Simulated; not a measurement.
Input file for the program:

Input:
```yaml
crystal:
  lattice:
    - [6.1433037921, 0.0, 0.0]
    - [0.0, 6.1433037921, 0.0]
    - [0.0, 0.0, 6.1433037921]
  atoms:
    - { symbol: N, position: [0.0518530988, 0.0518530988, 0.0518530988] }
    - { symbol: N, position: [0.4481469012, 0.9481469012, 0.5518530988] }
    - { symbol: N, position: [0.5518530988, 0.4481469012, 0.9481469012] }
    - { symbol: N, position: [0.9481469012, 0.5518530988, 0.4481469012] }
    - { symbol: N, position: [0.9483139962, 0.9483139962, 0.9483139962] }
    - { symbol: N, position: [0.5516860038, 0.0516860038, 0.4483139962] }
    - { symbol: N, position: [0.4483139962, 0.5516860038, 0.0516860038] }
    - { symbol: N, position: [0.0516860038, 0.4483139962, 0.5516860038] }
kpoints:
  mp_grid: { grid: [5, 5, 5] }
basis: { xc_grid: 2 }
hamiltonian:
  xc: pbe
  pseudopotentials: { paw: { folder: ./paw }, kind: paw }
scf:
  occupations: { method: gaussian, width: 0.01 }
relax:
  f_tol: 0.01
  max_steps: 60
  cell: { stress_tol: 0.008 }
output: { eigenvalues: true }
```

Output (shortened):

```
Pseudopotential: N, paw, valence charge 5
Functional definition: PBE
Crystal: 8 atoms, lattice volume = 231.849 Å³
Basis set: ecut = 420 eV, 4553 PW (Γ), exchange–correlation on 90×90×90 points (8 copies of the dense FFT grid, shifted against one another)
Bands: 28, of which v1, the nominal top of the filled ones, is band 20 counted from 1 (19 counted from 0)
Symmetry: 12 space group operations
Space group: P213 (ITA 198), of the structure as read, at distance tolerance 6.1e-5 Å
k-points: 11 of 125 (time reversal used)
SCF iter   1: F=—  HF=-3075.347510 eV  |F-HF|=—  |Δ(HF+E_count)|=         —  Δρ=8.17e-2  dr2=8.15e0  ethr=3.10e-3  ⟨swp⟩=5.2  Hψ=1318  notcnv=0
preconditioner: auto → Resta (q_TF=auto, 2.036 Å⁻¹)
SCF iter   2: F=—  HF=-3072.673727 eV  |F-HF|=—  |Δ(HF+E_count)|=    2.67e0  Δρ=3.57e-2  dr2=1.25e0  ethr=3.10e-3  ⟨swp⟩=3.0  Hψ=749  notcnv=0  defer=16
SCF iter   3: F=—  HF=-3072.241281 eV  |F-HF|=—  |Δ(HF+E_count)|=   4.32e-1  Δρ=5.61e-3  dr2=2.93e-2  ethr=3.10e-3  ⟨swp⟩=2.0  Hψ=584  notcnv=0  defer=16
SCF iter   4: F=—  HF=-3072.237567 eV  |F-HF|=—  |Δ(HF+E_count)|=   3.71e-3  Δρ=5.22e-4  dr2=9.00e-4  ethr=7.33e-5  ⟨swp⟩=2.0  Hψ=644  notcnv=0  defer=16
SCF iter   5: F=—  HF=-3072.237789 eV  |F-HF|=—  |Δ(HF+E_count)|=   2.22e-4  Δρ=4.31e-4  dr2=4.07e-4  ethr=2.25e-6  ⟨swp⟩=2.0  Hψ=584  notcnv=0  defer=16
SCF iter   6: F=—  HF=-3072.237705 eV  |F-HF|=—  |Δ(HF+E_count)|=   8.37e-5  Δρ=2.33e-4  dr2=1.23e-4  ethr=1.02e-6  ⟨swp⟩=2.0  Hψ=512  notcnv=0  defer=16
SCF iter   7: F=—  HF=-3072.237679 eV  |F-HF|=—  |Δ(HF+E_count)|=   2.64e-5  Δρ=3.54e-5  dr2=3.06e-6  ethr=3.07e-7  ⟨swp⟩=2.7  Hψ=542  notcnv=0  defer=16
SCF iter   8: F=—  HF=-3072.237623 eV  |F-HF|=—  |Δ(HF+E_count)|=   5.62e-5  Δρ=8.61e-6  dr2=1.66e-7  ethr=7.65e-9  ⟨swp⟩=2.7  Hψ=502  notcnv=0  defer=16
SCF iter   9: F=-3072.237623 eV  HF=-3072.237623 eV  |F-HF|=7.81e-10  |Δ(HF+E_count)|=   7.69e-8  Δρ=1.07e-6  dr2=2.07e-9  ethr=2.50e-10  ⟨swp⟩=8.2  Hψ=1319  notcnv=0
SCF 1 converged in 9 iterations: F = -3072.237623 eV  dr2 = 2.07e-9
relax step   1: F+E_penalty+E_count = -3072.23762259 eV  Δ(F+E_penalty+E_count) = +0.000e0 eV  max|allowed force component| = 1.058e-2 eV/Å  Δτ_max = 0.0000 Å  P = +0.032 GPa  Ω = 231.849 Å³  (9 SCF iters, dr2 threshold 1.00e-7 eV, accepted)
Crystal: 8 atoms, lattice volume = 232.215 Å³
iter 1 solved again at ethr=1.66e-7 eV; its pass at ethr=3.10e-3 eV (dr2=6.63e-5 eV) is discarded
SCF iter   1: F=—  HF=-3072.237368 eV  |F-HF|=—  |Δ(HF+E_count)|=         —  Δρ=2.24e-4  dr2=4.51e-5  ethr=1.66e-7  ⟨swp⟩=3.0  Hψ=1411  notcnv=0
preconditioner: auto → Resta (q_TF=auto, 2.035 Å⁻¹)
SCF iter   2: F=—  HF=-3072.237356 eV  |F-HF|=—  |Δ(HF+E_count)|=   1.26e-5  Δρ=1.06e-4  dr2=8.85e-6  ethr=1.13e-7  ⟨swp⟩=2.2  Hψ=530  notcnv=0
SCF iter   3: F=—  HF=-3072.237356 eV  |F-HF|=—  |Δ(HF+E_count)|=   5.89e-7  Δρ=5.97e-5  dr2=6.94e-6  ethr=2.21e-8  ⟨swp⟩=2.0  Hψ=484  notcnv=0
SCF iter   4: F=—  HF=-3072.237297 eV  |F-HF|=—  |Δ(HF+E_count)|=   5.92e-5  Δρ=1.27e-5  dr2=1.69e-7  ethr=1.73e-8  ⟨swp⟩=2.0  Hψ=528  notcnv=0
SCF iter   5: F=-3072.237297 eV  HF=-3072.237297 eV  |F-HF|=1.27e-10  |Δ(HF+E_count)|=   1.47e-8  Δρ=1.64e-6  dr2=5.35e-9  ethr=1.75e-11  ⟨swp⟩=3.0  Hψ=1276  notcnv=0
SCF 2 converged in 5 iterations: F = -3072.237297 eV  dr2 = 5.35e-9
relax step   2: F+E_penalty+E_count = -3072.23729687 eV  Δ(F+E_penalty+E_count) = +3.257e-4 eV  max|allowed force component| = 8.727e-4 eV/Å  Δτ_max = 0.0007 Å  P = +0.008 GPa  Ω = 232.215 Å³  energy of the carried Pulay correction = -3.570e-4 eV  (5 SCF …
Crystal: 8 atoms, lattice volume = 232.869 Å³
iter 1 solved again at ethr=3.18e-7 eV; its pass at ethr=3.10e-3 eV (dr2=1.27e-4 eV) is discarded
SCF iter   1: F=—  HF=-3072.236762 eV  |F-HF|=—  |Δ(HF+E_count)|=         —  Δρ=2.68e-4  dr2=7.58e-5  ethr=3.18e-7  ⟨swp⟩=2.9  Hψ=1458  notcnv=0
preconditioner: auto → Resta (q_TF=auto, 2.034 Å⁻¹)
SCF iter   2: F=—  HF=-3072.236742 eV  |F-HF|=—  |Δ(HF+E_count)|=   2.06e-5  Δρ=1.30e-4  dr2=1.43e-5  ethr=1.89e-7  ⟨swp⟩=2.1  Hψ=529  notcnv=0
SCF iter   3: F=—  HF=-3072.236740 eV  |F-HF|=—  |Δ(HF+E_count)|=   1.88e-6  Δρ=5.84e-5  dr2=7.17e-6  ethr=3.57e-8  ⟨swp⟩=2.7  Hψ=507  notcnv=0
SCF iter   4: F=—  HF=-3072.236734 eV  |F-HF|=—  |Δ(HF+E_count)|=   5.41e-6  Δρ=1.66e-5  dr2=4.54e-7  ethr=1.79e-8  ⟨swp⟩=2.7  Hψ=528  notcnv=0
SCF iter   5: F=—  HF=-3072.236681 eV  |F-HF|=—  |Δ(HF+E_count)|=   5.30e-5  Δρ=2.62e-6  dr2=1.56e-8  ethr=1.14e-9  ⟨swp⟩=2.0  Hψ=484  notcnv=0
SCF iter   6: F=—  HF=-3072.236681 eV  |F-HF|=—  |Δ(HF+E_count)|=   1.24e-9  Δρ=5.60e-7  dr2=6.35e-10  ethr=3.90e-11  ⟨swp⟩=2.7  Hψ=492  notcnv=0
SCF iter   7: F=—  HF=-3072.236681 eV  |F-HF|=—  |Δ(HF+E_count)|=  9.50e-11  Δρ=8.97e-8  dr2=1.19e-11  ethr=1.59e-12  ⟨swp⟩=2.2  Hψ=520  notcnv=0
SCF iter   8: F=-3072.236681 eV  HF=-3072.236681 eV  |F-HF|=4.55e-13  |Δ(HF+E_count)|=  5.00e-12  Δρ=1.65e-8  dr2=5.87e-13  ethr=1.00e-12  ⟨swp⟩=5.0  Hψ=1187  notcnv=0
SCF 3 converged in 8 iterations: F = -3072.236681 eV  dr2 = 5.87e-13
relax step   3: F+E_penalty+E_count = -3072.23668146 eV  Δ(F+E_penalty+E_count) = +6.154e-4 eV  max|allowed force component| = 4.189e-3 eV/Å  Δτ_max = 0.0008 Å  P = -0.006 GPa  Ω = 232.869 Å³  energy of the carried Pulay correction = -9.947e-4 eV  (8 SCF iters, accepted)
Crystal: 8 atoms, lattice volume = 232.869 Å³
iter 1 solved again at ethr=9.42e-8 eV; its pass at ethr=3.10e-3 eV (dr2=3.77e-5 eV) is discarded
SCF iter   1: F=—  HF=-3072.236426 eV  |F-HF|=—  |Δ(HF+E_count)|=         —  Δρ=7.11e-5  dr2=3.00e-7  ethr=9.42e-8  ⟨swp⟩=3.0  Hψ=2265  notcnv=0
preconditioner: auto → Resta (q_TF=auto, 2.034 Å⁻¹)
SCF iter   2: F=—  HF=-3072.237279 eV  |F-HF|=—  |Δ(HF+E_count)|=   8.54e-4  Δρ=3.57e-5  dr2=6.96e-8  ethr=7.49e-10  ⟨swp⟩=2.5  Hψ=581  notcnv=0
SCF iter   3: F=—  HF=-3072.237663 eV  |F-HF|=—  |Δ(HF+E_count)|=   3.84e-4  Δρ=2.50e-6  dr2=4.22e-9  ethr=1.74e-10  ⟨swp⟩=2.4  Hψ=580  notcnv=0
SCF iter   4: F=—  HF=-3072.237664 eV  |F-HF|=—  |Δ(HF+E_count)|=   1.32e-6  Δρ=1.58e-6  dr2=5.39e-9  ethr=1.06e-11  ⟨swp⟩=2.0  Hψ=528  notcnv=0
SCF iter   5: F=—  HF=-3072.237664 eV  |F-HF|=—  |Δ(HF+E_count)|=   6.63e-8  Δρ=3.39e-7  dr2=2.42e-10  ethr=1.06e-11  ⟨swp⟩=2.7  Hψ=513  notcnv=0
SCF iter   6: F=—  HF=-3072.237664 eV  |F-HF|=—  |Δ(HF+E_count)|=  8.19e-10  Δρ=7.80e-8  dr2=1.43e-11  ethr=1.00e-12  ⟨swp⟩=2.6  Hψ=503  notcnv=0
SCF iter   7: F=-3072.237664 eV  HF=-3072.237664 eV  |F-HF|=1.36e-12  |Δ(HF+E_count)|=  3.09e-11  Δρ=1.14e-8  dr2=3.69e-13  ethr=1.00e-12  ⟨swp⟩=5.0  Hψ=1188  notcnv=0
SCF 4 converged in 7 iterations: F = -3072.237664 eV  dr2 = 3.69e-13
relax step   4: F+E_penalty+E_count = -3072.23766447 eV  Δ(F+E_penalty+E_count) = -9.830e-4 eV  max|allowed force component| = 4.124e-3 eV/Å  Δτ_max = 0.0000 Å  P = +0.003 GPa  Ω = 232.869 Å³  stress off target by 2.63e-3 GPa  SCF on the basis re-selected at …
basis re-selected at this cell: Δ(F+E_penalty+E_count) = -9.830e-4 eV, ΔP = +0.008 GPa vs the last step
the relaxation is at rest under the 12 symmetry operations that the run kept from its start: a minimum is not shown …
SCF converged after 7 iterations
Free energy (F): -3072.237664 eV
Harris-Foulkes:  -3072.237664 eV  (|F-HF|=1.36e-12)
Internal energy: -3072.237664 eV  (E = F + TS)
E sigma→0 (E₀):  -3072.237664 eV
Fermi energy:    -2.879502 eV
--- Per-component energies (eV) ---
  E_band       = -463.970264
  E_kinetic    = 982.056992
  E_local      = -3179.546188  (includes V_loc(G=0)·N_el)
  E_nonlocal   = 298.020914
  E_hartree    = 1085.485455
  E_xc         = -453.373635
  E_vxc        = -571.309974  (∫ρ·V_xc dr)
  E_paw        = -1025.184892  (= ΣΔE_a)
  E_vpaw       = -164.169524  (= ΣTr[D̂ρ^β])
  E_aug_tail   = 0.006616  (compensation charges beyond the density's cutoff)
  E_ewald      = -779.702927
  E_smearing   =  0.000000  (= −TS)
  E_closure    =  0.000000  (closes the sum)
  Σ components = -3072.237664   (vs F -3072.237664, Δ=0.00e0)
  [band-id]    e_kinetic+e_local+e_nonlocal+2·e_hartree+e_vxc+e_vpaw+e_augmentation_tail = -463.970254   (vs E_band -463.970264, Δ=1.08e-5)
--- Forces (eV/Å), atoms counted from 1 ---
  atom   1  N     -0.00412374    -0.00412374    -0.00412374
  atom   2  N      0.00412374     0.00412374    -0.00412374
  atom   3  N     -0.00412374     0.00412374     0.00412374
  atom   4  N      0.00412374    -0.00412374     0.00412374
  atom   5  N      0.00411952     0.00411952     0.00411952
  atom   6  N     -0.00411952    -0.00411952     0.00411952
  atom   7  N      0.00411952    -0.00411952    -0.00411952
  atom   8  N     -0.00411952     0.00411952    -0.00411952
  max |Σ_I F_I| component: 1.73e-18 eV/Å
--- Stress (GPa, compression-positive) ---
        0.002635       0.000000       0.000000
        0.000000       0.002635       0.000000
        0.000000       0.000000       0.002635
  P = ⅓ Tr σ = 0.0026 GPa (0.026 kbar)
--- Band table (eV; the first three rows and the last of 11) ---
  k-point 0: bands = ["-24.7420", "-24.7216", "-24.7216", "-24.7216", "-10.1198", "-10.1198", "-10.1198", "-10.0520", "-8.2514", "-8.2514", "-8.2514", "-8.1446", "-8.1446", "-8.0604", "-8.0604", "-8.0604", "-7.2318", "-6.7344", "-6.7344", "-6.7344", "0.9672", …
  k-point 1: bands = ["-24.7401", "-24.7236", "-24.7216", "-24.7216", "-10.1190", "-10.1189", "-10.1133", "-10.0584", "-8.2516", "-8.2437", "-8.2424", "-8.1572", "-8.1381", "-8.0917", "-8.0745", "-8.0699", "-7.1627", "-6.7682", "-6.7314", "-6.7312", "1.0121", …
  k-point 2: bands = ["-24.7350", "-24.7287", "-24.7216", "-24.7216", "-10.1177", "-10.1175", "-10.0963", "-10.0753", "-8.2455", "-8.2334", "-8.2209", "-8.1878", "-8.1270", "-8.1194", "-8.1076", "-8.0933", "-7.0131", "-6.8665", "-6.7264", "-6.7262", "1.1023", …
  k-point 10: bands = ["-24.7281", "-24.7262", "-24.7262", "-24.7262", "-10.1135", "-10.1135", "-10.1122", "-10.1070", "-8.2631", "-8.2463", "-8.2463", "-8.2445", "-8.0739", "-8.0739", "-8.0589", "-8.0589", "-6.8755", "-6.8344", "-6.8343", "-6.8320", …
--- Relaxed structure (3 steps of the walk, 3 accepted, 1 SCFs on fresh bases) ---
  F+E_penalty+E_count = -3072.23766447 eV   max|allowed force component| = 4.124e-3 eV/Å   (the final SCF, on the basis selected at the relaxed cell)
  cell:  # Å, volume = 232.8694 Å³
    - [6.152299283155264, 0.0, 0.0]
    - [0.0, 6.152299283155264, 0.0]
    - [0.0, 0.0, 6.152299283155264]
  atoms:
    - { symbol: N, position: [0.05171041351553986, 0.05171041351553986, 0.05171041351553986] }
    - { symbol: N, position: [0.4482895864844602, 0.9482895864844599, 0.5517104135155397] }
    - { symbol: N, position: [0.5517104135155397, 0.4482895864844602, 0.9482895864844599] }
    - { symbol: N, position: [0.9482895864844599, 0.5517104135155397, 0.4482895864844602] }
    - { symbol: N, position: [0.9483055066097136, 0.9483055066097136, 0.9483055066097136] }
    - { symbol: N, position: [0.5516944933902863, 0.05169449339028636, 0.4483055066097136] }
    - { symbol: N, position: [0.4483055066097136, 0.5516944933902863, 0.05169449339028636] }
    - { symbol: N, position: [0.05169449339028636, 0.4483055066097136, 0.5516944933902863] }
```

Cost: around 19 core-seconds (rough) on shared cores.

α-N2, space group Pa-3 at a loose distance tolerance. At the tight tolerance of the run the structure is read as P213, and only the 12 operations of that group were held in the PBE relaxation. The substance is a gas or liquid at ambient conditions; this is its low-temperature solid. A crystal of weakly bound molecules computed without a dispersion correction: the cell and the soft elastic constants depend strongly on that.

Potentials: the earlier of the program's two PAW sets.

The program is a plane-wave DFT code.
